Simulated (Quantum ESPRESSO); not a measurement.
## NaAsF6 (changed cell): field gradients at the nuclei

```xyz
8
Lattice="0.0000 4.0030 3.9432 4.0030 0.0000 3.9432 4.0030 4.0030 0.0000" Properties=species:S:1:pos:R:3 pbc="T T T"
Na     4.0030     4.0030     3.9432
As     0.0000     0.0000     0.0000
F      4.0030     4.0030     6.1353
F      4.0030     4.0030     1.7511
F      6.2507     4.0030     3.9432
F      1.7552     4.0030     3.9432
F      4.0030     6.2507     3.9432
F      4.0030     1.7552     3.9432
```
The cell was made here from a computed Materials Project entry: strained by -1 % along the cube axis and by +0.5 % across it, atoms relaxed (PBE without dispersion, pw.x of a modified build of Quantum ESPRESSO, symmetry kept). The parent is NaAsF6 in Fm-3m; whether this form has been observed was not checked. Stability against distortions was not tested.

Principal values are ordered |Vxx| ≤ |Vyy| ≤ |Vzz|, η = (Vxx − Vyy)/Vzz, and C_Q = eQVzz/h is given by its size. Cores are frozen. Against all-electron runs on small test molecules, this scheme's |Vzz| missed by −6 to +4 % (−29 % in KF) on F. Na had no test against all-electron runs.

Quadrupole moments taken as inputs (sizes, barn, from the tables of PySCF and pymatgen): ²³Na 0.104, ⁷⁵As 0.314.

Question: What do the calculations give at each independent site (field gradients by PBE PAW (JTH datasets; density from pw.x of Quantum ESPRESSO, gradients reconstructed from it by a script), 30 Ha, k-mesh 5×5×5 through Γ)?

Answer: 
```json
[
 {"site": "Na (atom 1)", "site symmetry": "4/mmm", "Vzz (10²¹ V/m²)": "-0.29", "η_Q": "0.00", "∣C_Q∣ (MHz)": "0.73 (²³Na)"},
 {"site": "As (atom 2)", "site symmetry": "4/mmm", "Vzz (10²¹ V/m²)": "under 0.2", "η_Q": "–", "∣C_Q∣ (MHz)": "under 1.5 (⁷⁵As)"},
 {"site": "F1 (atoms 3, 4)", "site symmetry": "4mm", "Vzz (10²¹ V/m²)": "20.66", "η_Q": "0.00", "∣C_Q∣ (MHz)": "–"},
 {"site": "F2 (atoms 5, 6, 7, 8)", "site symmetry": "m2m", "Vzz (10²¹ V/m²)": "20.84", "η_Q": "0.00", "∣C_Q∣ (MHz)": "–"}
]
```
